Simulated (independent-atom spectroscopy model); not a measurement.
Simulated ion backscattering from a thin film (Rutherford cross sections with L'Ecuyer screening, mean atomic weights, no energy loss or resonances); ideal resolution, and atoms about as light as the ion give no peak. Conditions: 3 MeV ⁷Li ions, scattering angle 170°.

Question: Which composition gives this spectrum?

| energy (keV) | relative intensity |
| --- | --- |
| 2209 | 75.1 |
| 2611 | 100.0 |

In this model the signal per atom, relative to the largest, is 0.250 for the peak at 2209, 1.00 for the peak at 2611.

A. ZrHg
B. ZrHg₃
C. Zr₂Hg
D. Zr₃Hg

Answer: D. Assignments: 2209 Zr, 2611 Hg. Intensity over signal per atom gives Zr 75.1/0.250 ≈ 300, Hg 100.0/1.00 ≈ 100, in the ratio 3 : 1.
